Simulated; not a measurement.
## SnTe3: balancing the decomposition

Method: DFT PBE, scalar-relativistic, plane waves, PAW. Settings: cutoff 420 eV, Γ-centred meshes spaced at most about 0.3 Å⁻¹, and about 0.25 Å⁻¹ or finer for metals (2π included), Gaussian smearing. No spin polarisation.

The zero of energy is the elements' standard structures at the same level; no fitted shifts are applied. The references include grey tin.

Temperature and zero-point effects are left out. Spin–orbit coupling, which can matter for Te, is left out. The reference form of Te is held partly by dispersion forces, which this level lacks.

A trial structure of SnTe3 (reached from: Sb3Au type (Im-3m); relaxed: space group Im-3m (No. 229), a = 6.417 Å) has a formation energy of -0.096 eV/atom. At its composition the lowest mixture among the elements and 3 reference phases computed alike (others may be missing) consists of these:

```csv
phase,source,ΔE_f (eV/atom)
Te (solid),element,0.000
SnTe (Fm-3m),Materials Project,-0.288
```

Q: Write the balanced decomposition and find its energy per atom, per formula unit and per mole of formula units.

A: Balancing Sn and Te gives SnTe3 → 2 Te + SnTe. The left side holds 4 atoms, and the products take 2/4 (Te) and 2/4 (SnTe) of them. The mixture therefore lies at 2/4 × (0.000) + 2/4 × (-0.288) = -0.144 eV/atom. The reaction energy is -0.144 − (-0.096) = -0.048 eV/atom. Times 4 atoms that is -0.192 eV per SnTe3, and times 96.485 it is -19 kJ per mole of SnTe3. Decomposition is downhill, so the trial structure is unstable against this mixture.
